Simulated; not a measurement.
## How far is this SiB2 from the hull?

All numbers below come from DFT PBE, scalar-relativistic, plane waves, PAW. Settings: cutoff 420 eV, Γ-centred meshes spaced at most about 0.3 Å⁻¹, and about 0.25 Å⁻¹ or finer for metals (2π included), Gaussian smearing. No spin polarisation.

The zero of energy is the elements' standard structures at the same level; no fitted shifts are applied.

All energies are static (0 K, no zero-point motion).

The competitors are the elements and 2 reference phases of this chemical system (from databases or known types: SiB3, SiB6), relaxed at the same level; other known phases may be missing.

The candidate was reached from: MB2-top type. The sheet is periodic along a and b; c holds vacuum.

```
Si B
1.0
     2.95125    0.00000    0.00000
    -1.47563    2.55586    0.00000
     0.00000    0.00000   26.85040
Si B
1 2
Cartesian
  0.0000 0.0000 8.4084
  0.0000 1.7039 6.8986
  1.4756 0.8520 6.8986
```

The lowest competing mixture at this composition:

| phase | space group | source | share of atoms | ΔE_f (eV/atom) |
| --- | --- | --- | --- | --- |
| Si | - | element | 0.1111 | -0.0007 |
| SiB3 | Imma (No. 74) | Materials Project | 0.8889 | -0.040 |

The lowest database cell of Si (-0.0007) lies slightly below the reference, hence the non-zero entry.

**Question.** What are the hull's energy here, the candidate's formation energy and its margin?

**Answer.** The hull lies at -0.036 eV/atom, the weighted sum of the last column. The candidate has 0.581 eV/atom, which is 0.62 eV/atom above it. The rivals are bulk phases, so the margin includes the cost of making a free sheet. It holds B–B nets (shortest 1.70 Å).
